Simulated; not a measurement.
NaCaAsO4 — 17O NMR of the central transition

Cell: a diffraction structure from the COD whose atoms were relaxed with PBE, the cell held.

```cif
data_NaCaAsO4
_symmetry_space_group_name_H-M 'Pnma'
_symmetry_Int_Tables_number 62
_cell_length_a 11.4860
_cell_length_b 6.6615
_cell_length_c 5.2406
_cell_angle_alpha 90.000
_cell_angle_beta 90.000
_cell_angle_gamma 90.000
loop_
_atom_site_label
_atom_site_type_symbol
_atom_site_symmetry_multiplicity
_atom_site_Wyckoff_symbol
_atom_site_fract_x
_atom_site_fract_y
_atom_site_fract_z
Na Na 4 b 0.5000 0.5000 0.0000
Ca Ca 4 c 0.2803 0.2500 0.4931
As As 4 c 0.5976 0.2500 0.5688
O13 O 4 c 0.4593 0.2500 0.6879
O17 O 4 c 0.6032 0.2500 0.2454
O21 O 8 d 0.6684 0.0491 0.7071
```

One atom of each set is listed.

Computed with an electronic-structure code: DFT, r2SCAN, plane waves and PAW, scalar-relativistic, 500 eV cutoff, Γ-centred 2×3×4 k-points, Fermi–Dirac smearing 0.02 eV.

17O has I = 5/2 and Q = -25.58 mb (Pyykkö 2018); at 14.1 T its Larmor frequency is ν₀ = 81.4 MHz. Only the quadrupole interaction is simulated: positions count from each site's isotropic chemical shift, and J coupling is left out, as are shift anisotropy and dipolar coupling, which fast spinning averages.

**Question.** Simulate the second-order pattern (fast magic-angle spinning, Gaussian broadening 0.3 kHz) of site O13 (1 As at 1.71 Å, 1 Ca at 2.29 Å, 2 Na at 2.38 Å).

**Answer.** The calculation gives C_Q = -8.12 MHz and η = 0.02, so ν_Q = 1.22 MHz and the centre of gravity lies at -59.7 ppm (-4.86 kHz).

```tsv
offset (kHz)	height
-12.67	0
-12.37	0
-12.07	3
-11.77	4
-11.47	4
-11.17	4
-10.87	4
-10.57	4
-10.27	5
-9.97	5
-9.68	5
-9.38	5
-9.08	5
-8.78	5
-8.48	5
-8.18	5
-7.88	13
-7.58	68
-7.28	63
-6.98	44
-6.68	38
-6.38	35
-6.08	33
-5.78	31
-5.48	30
-5.18	30
-4.88	30
-4.58	30
-4.28	31
-3.98	32
-3.68	33
-3.38	35
-3.08	38
-2.78	42
-2.48	49
-2.18	66
-1.88	100
-1.58	38
-1.28	1
-0.98	0
```

At O13 V_zz points along its shortest bond, to As (within 4°).

The largest force is 0.7 eV/Å, so the atoms aren't at the calculated equilibrium and relaxing them would move these values.

The run behind this (28 atoms in its input) took 2.6 min of wall time on one thread of Intel Xeon Platinum 8488C (Sapphire Rapids). The command was `dft run input.yaml --threads 1 --pin off --max-ram 3072MiB --backend cpu --events-out ev --progress --plain --runs-dir out`. The host was shared, and the program was a development build.
